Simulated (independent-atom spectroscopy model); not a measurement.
Tb₃GaFeS₇: ion backscattering

Material: Tb₃GaFeS₇, density 5.523 g/cm³ (from a DFT-relaxed cell). Simulated ion backscattering from a thin film (Rutherford cross sections with L'Ecuyer screening, mean atomic weights, no energy loss or resonances); ideal resolution, and atoms about as light as the ion give no peak.

Conditions: 3 MeV ⁷Li ions, scattering angle 160°.

| energy (keV) | assignment | relative intensity | kinematic factor | cross section (b/sr) |
| --- | --- | --- | --- | --- |
| 1265 | S | 13.1 | 0.4218 | 0.321 |
| 1838 | Fe | 5.2 | 0.6126 | 0.900 |
| 2028 | Ga | 7.5 | 0.6759 | 1.29 |
| 2528 | Tb | 100.0 | 0.8425 | 5.72 |
